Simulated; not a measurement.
The relaxed structure here is a generated cell of K: the first start was made by placing the elements on the sites of a structure type, and the end was not matched to a known phase here, so it may be hypothetical. Known forms of K include space group No. 229.

One stationary structure of K. All values below come from PBEsol (plane waves to 420 eV, PAW, scalar-relativistic).

```cif
data_K8
_chemical_formula_sum 'K8'
_space_group_name_H-M_alt 'P 1'
_space_group_IT_number 1
_cell_length_a 8.33260
_cell_length_b 8.33260
_cell_length_c 8.33260
_cell_angle_alpha 90.000
_cell_angle_beta 90.000
_cell_angle_gamma 90.000
loop_
_space_group_symop_operation_xyz
  'x, y, z'
loop_
_atom_site_label
_atom_site_type_symbol
_atom_site_fract_x
_atom_site_fract_y
_atom_site_fract_z
_atom_site_occupancy
K1 K 0.15293 0.15293 0.15293 1
K2 K 0.65293 0.34707 0.84707 1
K3 K 0.84707 0.65293 0.34707 1
K4 K 0.34707 0.84707 0.65293 1
K5 K 0.84707 0.84707 0.84707 1
K6 K 0.34707 0.65293 0.15293 1
K7 K 0.15293 0.34707 0.65293 1
K8 K 0.65293 0.15293 0.34707 1
```

Problem. Find the space group and the Wyckoff positions (tolerance 0.01 Å).

Solution. Space group Pa-3 (No. 205); a = b = c = 8.333 Å, α = β = γ = 90.00°

```json
[
 {"atom": "K", "site": "8c", "symmetry": ".3.", "x": "0.1529", "y": "0.1529", "z": "0.1529"}
]
```

Problem. Give the shortest distances between elements (the closest pairs, up to four, under 3.6 Å).

Solution. There are none under 3.6 Å: the closest K–K pair is 4.41 Å apart.

The volume per atom is 72.32 Å³, the density is 0.90 g/cm³ and the band gap is zero (metallic). The density of states at the Fermi level comes out as about 0.82 states/eV/atom (0.05 eV Fermi–Dirac broadening, 6×6×6 k-mesh).

The run was not spin-polarised.

The run could not lose the symmetry of its start, so the end can be a saddle point.
